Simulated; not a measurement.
KNbO$_{3}$ (cubic perovskite, Pm-3m) under volume change, the unnamed program at the r²SCAN level (PAW), scaled uniformly.

```
V (Å³/atom)  E − E(relaxed) (meV/atom)  P (GPa)
-----------  -------------------------  -------
11.615                            74.7    22.69
11.998                            31.3    13.86
12.381                               ?        ?
12.764                             0.0     0.00
13.147                               ?        ?
13.530                            25.2    -9.98
13.912                            53.8   -13.87
```

Some entries are withheld; supply them.


- 12.381, E − E(relaxed) (meV/atom): 7.4
- 12.381, P (GPa): 6.37
- 13.147, E − E(relaxed) (meV/atom): 6.6
- 13.147, P (GPa): -5.40

What does a third-order Birch–Murnaghan fit give for V₀, B₀ and B′?

V₀ = 12.76 Å³/atom, B₀ = 195 GPa, B′ = 4.4.

This is a known high-temperature phase of the composition, computed here at zero pressure and temperature. The cell was relaxed with r²SCAN under the symmetry of its start. At this level the phase is dynamically unstable (imaginary phonons). No spin polarisation was allowed.

Potentials: the later of the program's two PAW sets.
